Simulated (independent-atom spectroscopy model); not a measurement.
# X-ray reflectivity of Ni / Si

Simulated: specular X-ray reflectivity by Parratt recursion with Névot-Croce roughness and Henke factors; no beam divergence or background; θ is the grazing angle of incidence, not 2θ. Photon energy 8047.8 eV; layers from the top.

```tsv
layer	density (g/cm³)	thickness (nm)	roughness of its top (nm)
Ni	7.68	1.9	0.39
Si	2.33	substrate	0.63
```

(θ (°), log₁₀ R): (0.100, -0.01), (0.150, -0.01), (0.200, -0.03), (0.250, -0.57), (0.300, -0.92), (0.350, -1.15), (0.400, -1.33), (0.450, -1.49), (0.500, -1.62), (0.550, -1.75), (0.600, -1.86), (0.650, -1.97), (0.700, -2.07), (0.750, -2.18), (0.800, -2.27), (0.850, -2.37), (0.900, -2.47), (0.950, -2.56), (1.000, -2.66), (1.050, -2.76), (1.100, -2.85), (1.150, -2.95), (1.200, -3.05), (1.250, -3.15), (1.300, -3.25), (1.350, -3.35), (1.400, -3.46), (1.450, -3.56), (1.500, -3.67), (1.550, -3.78), (1.600, -3.89), (1.650, -4.00), (1.700, -4.11), (1.750, -4.22), (1.800, -4.33), (1.850, -4.44), (1.900, -4.54), (1.950, -4.65), (2.000, -4.75), (2.050, -4.84), (2.100, -4.93), (2.150, -5.01), (2.200, -5.09), (2.250, -5.16), (2.300, -5.23), (2.350, -5.29), (2.400, -5.34), (2.450, -5.40), (2.500, -5.45), (2.550, -5.50), (2.600, -5.56), (2.650, -5.61), (2.700, -5.66), (2.750, -5.72), (2.800, -5.77), (2.850, -5.83), (2.900, -5.89), (2.950, -5.95), (3.000, -6.01), (3.050, -6.07)

The reflectivity stays below one half from 0.25° on. Away from its ends the grid shows no minima deeper than 0.02 in log₁₀ R, and log₁₀ R is -6.1 at 3.05°.
